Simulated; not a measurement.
AlN (rock salt, Fm-3m) at seven volumes, PBE in a plane-wave PAW code, scaled uniformly. One row is withheld.

```tsv
V (Å³/atom)	P (GPa)	gap on the k-mesh (eV)
7.672	28.63	5.15
7.925	17.62	5.04
8.178	8.15	4.73
8.431	0.00	4.44
8.684	-7.02	4.16
8.937	-13.05	3.90
9.190	?	?
```

Fit the shown pressures and predict the withheld one.

P = (3/2)B₀(x^(7/2) − x^(5/2))[1 + (3/4)(B′ − 4)(x − 1)] with x = (V₀/V)^(2/3). Least squares on the six rows gives V₀ = 8.431 Å³/atom, B₀ = 252 GPa, B′ = 3.97. At V = 9.190, x = 0.9442 and P = -18.31 GPa. The run itself gave -18.23 GPa.

Do the same for the gap.

A parabola in y = ln(V/V₀) gives E_g = 4.47 + (-9.2)y + (-17)y² eV; at y = 0.0862 that is 3.55 eV. The run gave 3.65 eV, so one smooth curve does not hold; the edges may move to other bands or points.

This is a known high-pressure phase of the composition, computed here without temperature. The cell at 8.431 Å³/atom was relaxed to zero pressure with PBE under the symmetry of its start; phonons on a q-mesh at that volume show no instability.

Potentials: the later of the program's two PAW sets.
